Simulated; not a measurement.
Screening note. A cold calorimeter or bolometer resolves small energies when its absorber holds little heat, and in an insulator that falls as (T/Θ)³.

α-quartz SiO2 serves as the reference. A cube of 5 mm edge at 2 K; all rows have a gap at this level.

Where the numbers come from: Debye temperature: r²SCAN, elastic tensor, Hill average; volume per atom, density: r²SCAN, relaxed cell.

Runs started from generated or typed cells of the structure named: InP; MgSe; CdTe; CdSe; GaN; ZnSe; MgS; BN. Over 15 meV/atom above the lowest phase of their formula at hand: BN (79 meV/atom, r²SCAN). Spin–orbit coupling is left out unless named.

Working rules: C per volume = 1944 J/(K·mol)(T/Θ)³/(0.6022 V) = 3228 (T/Θ)³/V; thermodynamic noise = √(k_B T² C_total); relative noise = noise/noise_ref.

```
crystal                   Debye temperature (K)  V (Å³/atom)  density (g/cm³)  C (J/K per cm³)  noise (eV)  noise (relative)
------------------------  ---------------------  -----------  ---------------  ---------------  ----------  ----------------
InP (zinc blende)                           304        25.76             4.70         3.568e-5       98000              1.81
MgSe (rock salt)                            401        20.48             4.19         1.956e-5       72530              1.34
α-quartz SiO2, reference                    572        12.62             2.64         1.093e-5       54220              1.00
CdTe (zinc blende)                          161        35.25             5.65         1.755e-4      217300               4.0
CdSe (wurtzite)                             180        28.87             5.50         1.534e-4      203100               3.7
GaN (zinc blende)                           632        11.37             6.11                ?           ?                 ?
ZnSe (zinc blende)                          280        22.73             5.27                ?           ?                 ?
MgS (rock salt)                             588        17.61             2.66         7.213e-6       44000              0.81
BN (wurtzite)                              1940         5.90             3.49                ?           ?                 ?
```

### Question
What belongs in the gaps?

### Answer

- GaN: C = 3228 × (2/632)³/11.37 = 8.997e-6 J/K per cm³; noise: 2 × √(1.3806×10⁻²³ × 8.997e-6 × 0.125)/1.602×10⁻¹⁹ = 49190 eV; relative noise: 49190/54220 = 0.91.
- ZnSe: C = 3228 × (2/280)³/22.73 = 5.175e-5 J/K per cm³; noise: 2 × √(1.3806×10⁻²³ × 5.175e-5 × 0.125)/1.602×10⁻¹⁹ = 118000 eV; relative noise: 118000/54220 = 2.2.
- BN: C = 3228 × (2/1940)³/5.90 = 5.995e-7 J/K per cm³; noise: 2 × √(1.3806×10⁻²³ × 5.995e-7 × 0.125)/1.602×10⁻¹⁹ = 12700 eV; relative noise: 12700/54220 = 0.23.

In order of relative noise, lowest first: BN (0.23 ± 0.014), MgS (0.81 ± 0.049), GaN (0.91 ± 0.055), α-quartz SiO2 (1.00 ± 0.060), MgSe (1.34 ± 0.081), InP (1.81 ± 0.11), ZnSe (2.2 ± 0.13), CdSe (3.7 ± 0.23) ≈ CdTe (4.0 ± 0.24). The ± follows from allowances picked for this note (Debye temperature 4 %, volume per atom 1 %), carried to first order and added in quadrature, each row's own inputs moving alone; ≈ joins neighbours closer than their two ± added in quadrature. On this figure 3 of 8 candidates do clearly better than the reference.

Θ comes from averaged elastic constants. Free carriers, two-level defects, nuclear spins and metal films add heat capacity that the Debye law lacks. Where several phases of a formula are at hand, those over 0.1 eV/atom above the lowest were not drawn (by r²SCAN where it compared them, else by the largest value; a layered or molecular lowest phase counts only with a dispersion term); other phases could lie lower still. Rows are perfect crystals in the structures named, stable or not; films, defects and interfaces will differ. Rows were sampled with a lean to familiar crystals, related or not, whatever their agreement with measurement; tables with many equal figures were not kept. Limits of the draw: gap over 1 eV but for Si, Ge and GaAs, no magnets; for moduli and speeds, an anisotropy index under 2.5, no layered crystals; no unfamiliar magnets, and cubic perovskites only if shown or known to be stable. As a rule kept out of such tables: 4f compounds, open-shell compounds run without a Hubbard term, cells found unstable in the tests at hand, cells close to a higher symmetry, and runs set to a pressure or over 12 % in volume from the crystal's fullest run.
